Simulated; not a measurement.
AlB2:
```
AlB2
1.0
    2.99547     0.00000     0.00000
   -1.49773     2.59415     0.00000
    0.00000     0.00000     3.26216
Al B
1 2
Direct
  0.00000   0.00000   0.00000
  0.66667   0.33333   0.50000
  0.33333   0.66667   0.50000
```

This is the r²SCAN-relaxed structure.

Question: All from r²SCAN in a plane-wave PAW code, unless another level is named. Estimate the electronic character.

Answer: metallic (no gap).

Question: Give the density of states at the Fermi level.

Answer: 0.12 states/eV per atom (mean over ±0.08 eV).

Question: Next, the formation energy from the elements (no fitted shifts)?

Answer: -4.3 kJ/mol of atoms.

Space group P6/mmm. The cell was relaxed with r²SCAN under the symmetry of its start; of distortions, only those at the zone centre were tested. The references are the lowest solids computed at this level, not always the standard phases.

Potentials: the later of the program's two PAW sets.
